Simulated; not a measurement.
BW:
```
CELL_PARAMETERS angstrom
      0.00000     2.21803     2.21803
      2.21803     0.00000     2.21803
      2.21803     2.21803     0.00000
ATOMIC_POSITIONS crystal
  B  0.00000 0.00000 0.00000
  W  0.50000 0.50000 0.50000
```

Relaxed with PBEsol. Special points in fractions of this cell's reciprocal vectors: Γ (0.000, 0.000, 0.000); X (0.500, 0.000, 0.500); U (0.625, 0.250, 0.625); K (0.375, 0.375, 0.750); L (0.500, 0.500, 0.500); W (0.500, 0.250, 0.750).

### Question
List the band energies nearest the Fermi level at these points for DFT-PBEsol with PAW potentials.

### Answer
In eV from the Fermi level; about four levels below and three above (degenerate sets whole), none deeper than 8.9 eV; … stands for higher levels left out; points with the same levels are listed once.

```tsv
k	below	above
Γ	-2.11 -2.11 -2.11 -0.41 -0.41	…
X	-5.04 -3.91	0.13 0.13 1.34
U	-5.61 -4.42 -3.00 -0.12	1.96 3.72 …
L	-8.45 -6.63 -4.90 -4.90	1.69 1.69 3.45
W	-8.54 -4.75 -4.75 -4.52	2.17 2.17 2.78
```

Space group Fm-3m (rock salt). The start of the workflow was typed in or built on a structure type; neither database checked (COD, Materials Project) lists it. COD files the formula under space group No. 141, so this cell is another polymorph or a model. Whether it is the stable phase at ambient conditions was not checked. The PBEsol relaxation kept the symmetry of its start; of distortions, only those at the zone centre were tested. The run is not spin-polarised. The volume moved by -19 % from the start of the relaxation. Spin–orbit coupling is left out wherever it is not named.

Potentials: the earlier of the program's two PAW sets. The files were generated under PBE; for other functionals the program regenerates the frozen cores, and for LDA and PBEsol the local potential too.
